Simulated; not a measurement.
Formation energies at 0 K from r²SCAN (plane waves, PAW), against the elements in the same set-up, with no fitted corrections:

```csv
phase,ΔH_f (eV/atom)
"CaGa2, P6_3/mmc (Ca on 2b, Ga on 4f)",-0.602
"CaGa, Cmcm (Ca on 4c, Ga on 4c)",-0.536
"Ga2Cu, P4/mmm (Ga on 2h, Cu on 1a)",-0.077
"CaCu5, P6/mmm (Ca on 1a, Cu on 2c, Cu on 3g)",-0.115
"Ca2GaCu2, Immm (Ca on 4j, Ga on 2a, Cu on 4h)",-0.297
```

Is Ca2GaCu2, Immm (Ca on 4j, Ga on 2a, Cu on 4h) stable against these phases and the elements?

The lowest competing mixture is 0.48 CaCu5 + 0.40 CaGa + 0.12 Ca (fractions of atoms) at -0.269 eV/atom, so it lies 28 meV/atom below it and is stable within this set. The full set behind this holds at least three quarters of the ordered compounds of these elements in the selection from the Crystallography Open Database that was checked; others could change the result.

Standing as an ambient phase not checked: Ca2GaCu2, Immm (Ca on 4j, Ga on 2a, Cu on 4h); CaGa2, P6_3/mmc (Ca on 2b, Ga on 4f); CaGa, Cmcm (Ca on 4c, Ga on 4c); Ga2Cu, P4/mmm (Ga on 2h, Cu on 1a); CaCu5, P6/mmm (Ca on 1a, Cu on 2c, Cu on 3g). All cells were relaxed under the symmetry of their starts (and spin orders); stability against distortions was not tested throughout. Rows with no word on spin ran without spin polarisation. Scalar-relativistic: spin–orbit coupling is off unless named, which matters more the heavier the elements.

Potentials: the later of the program's two PAW sets.

Formation energies count from the lowest solids of the elements computed at the same level, not from gases.
